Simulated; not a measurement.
With DFT-LDA with PAW potentials, PbI2 in the trigonal phase (P3m1; Pearson symbol hP9) relaxes to a = 4.466 Å, c = 20.428 Å. Pb on 1a has 6 nearest neighbours from 3.18 Å (octahedral); Pb on 1b has 6 nearest neighbours from 3.18 Å (octahedral); Pb on 1b has 6 nearest neighbours from 3.18 Å (octahedral); I on 1c has 3 nearest neighbours from 3.18 Å (trigonal pyramidal). Its formation energy from the elements is -0.58 eV/atom, with no fitted shifts.

It is gapped at this level: 1.91 eV (direct). The valence maximum lies at A and the conduction minimum at A. The screened hybrid HSE06 puts the gap at 2.77 eV. Gap from LDA with spin–orbit coupling: 1.15 eV. The electron mass is 0.21, 0.21, 0.96 mₑ (principal values). The hole mass is 0.47, 0.57, 0.57 mₑ (principal values).

The bulk modulus is 15.6 GPa. Bader charges are Pb +0.84, I -0.42 e.

The first step of the workflow began from a Materials Project structure, measured or hypothetical; the Crystallography Open Database files this formula in space group No. 156, but the cells were not matched. It is not the phase usual at ambient conditions (space group No. 164). The LDA relaxation kept the symmetry of its start; whether a distortion lowers the energy is not shown. A crystal of weakly bound layers computed without a dispersion correction: the cell and the soft elastic constants depend strongly on that. The references are the lowest solids computed at this level, not always the standard phases. Scalar-relativistic: spin–orbit coupling is off unless named, which matters more the heavier the elements.

Potentials: the later of the program's two PAW sets.
